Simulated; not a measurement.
A generated cell, not matched to a known phase here, of VRe3: P6₃/mmc (No. 194), hP8; a = 5.432 Å, b = 5.432 Å, c = 4.456 Å, α = 90.00°, β = 90.00°, γ = 120.00°; V 2d (0.667, 0.333, 0.250); Re 6h (0.168, 0.336, 0.250). Level of theory: PBEsol (plane waves to 420 eV, PAW, scalar-relativistic). Element references, the lowest calculated here: Re (P6₃/mmc), V (Im-3m).

**Question.** Predict the formation energy of this P6₃/mmc form of VRe3 from the elements from PBEsol.

**Answer.** 0.08 eV/atom.

The positive sign means that this cell is unstable against the elements at this level. Values are rounded to 0.01 eV/atom. Not shown to be the ambient phase of their composition (a lower form may be missing, and a cell relaxed within its start's symmetry can be a saddle point): VRe3 (P6₃/mmc). Spin-orbit coupling is missing from these energies, which matters for elements this heavy. The compounds carry no spin polarisation.
